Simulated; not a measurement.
MgCdTe2 in space group P-4m2 (No. 115; Mg on 1c, Cd on 1a, Te on 2g), PBE (plane waves, PAW), all energies at zero smearing, with the estimated change up to a 700 eV cutoff added, with one set of potentials and settings (totals compare only within such a set). Cell of 4 atoms (1 Mg, 1 Cd, 2 Te): -24140.854 eV.

| element | reference phase | E (eV/atom) |
|---|---|---|
| Mg | P6_3/mmc, 2 atoms in the cell | -1923.8026 |
| Cd | P6_3/mmc, 2 atoms in the cell | -8254.4547 |
| Te | P3_221, 3 atoms in the cell | -6979.9590 |

Formation energy per atom, worked out: (-24140.854 − 1×(-1923.8026) − 1×(-8254.4547) − 2×(-6979.9590))/4 = -0.670 eV/atom (-65 kJ per mol of atoms), at 0 K, without zero-point energy or fitted corrections.

The workflow started from a Materials Project entry (that database holds measured and hypothetical structures alike); the Crystallography Open Database copy checked does not list it. With Mg and Cd taken as one species the cell has the higher symmetry F-43m, so it may be an ordered model of a mixed-site phase. Its standing as an ambient phase is unchecked. The PBE relaxation kept the symmetry of its start; of distortions, only those at the zone centre were tested. The references are the lowest solids computed at this level, not always the standard phases. Spin–orbit coupling is left out wherever it is not named.

Potentials: the later of the program's two PAW sets.
